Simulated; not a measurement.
Input:

Li₂Se:
Space group Fm-3m (No. 225); a = b = c = 6.006 Å, α = β = γ = 90.00°

```
atom  site  symmetry       x       y       z
----  ----  --------  ------  ------  ------
Li      8c      -43m  0.2500  0.2500  0.2500
Se      4a      m-3m  0.0000  0.0000  0.0000
```
(The calculation used a cell of 3 atoms; values per cell refer to that cell.)

This is the PBE-relaxed structure.

### Question
All from plane-wave PAW PBE, unless another level is named. Give the band gap.

### Answer
2.98 eV (indirect).

### Question
Give the electron effective mass with spin–orbit coupling.

### Answer
0.32, 0.32, 0.63 mₑ (principal values).

### Question
Next, the smallest direct gap on the standard path?

### Answer
3.38 eV.

### Question
What about the weight of the conduction-edge state by species (Voronoi cells)?

### Answer
Li 79 %, Se 21 %.

The PBE relaxation kept the symmetry of its start. Scalar-relativistic: spin–orbit coupling is off unless named, which matters more the heavier the elements.

Potentials: the later of the program's two PAW sets.
